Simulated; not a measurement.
Q: CoBr2 (CdI2 type, P-3m1) is relaxed with DFT-r²SCAN with PAW potentials. What lattice parameters of the conventional cell result?

A: a = 3.746 Å, c = 6.381 Å.

Q: Give the free coordinates with the occupied sites.

A: In one choice of origin and axes:

```tsv
atom	site	symmetry	x	y	z
Co	1a	-3m.	0.0000	0.0000	0.0000
Br	2d	3m.	0.3333	0.6667	0.2232
```

Q: Is it a metal or does it have a gap at this level?

A: A gap of 1.52 eV, indirect.

The workflow started from a Materials Project entry (that database holds measured and hypothetical structures alike); the Crystallography Open Database files this formula in space group No. 164, but the cells were not matched. Its standing as an ambient phase is unchecked. The r²SCAN relaxation kept the symmetry of its start; whether a distortion lowers the energy is not shown. Spin order of the final state: ferromagnetic, chosen from 5 collinear starts compared on coarse meshes (ties went to the first, and starts can fall back to one state), not a proven ground state. Other orbital occupations within this spin state were not tried. No Hubbard U is applied. A crystal of weakly bound layers computed without a dispersion correction: the cell and the soft elastic constants depend strongly on that. Scalar-relativistic: spin–orbit coupling is off unless named, which matters more the heavier the elements.

Potentials: the later of the program's two PAW sets.
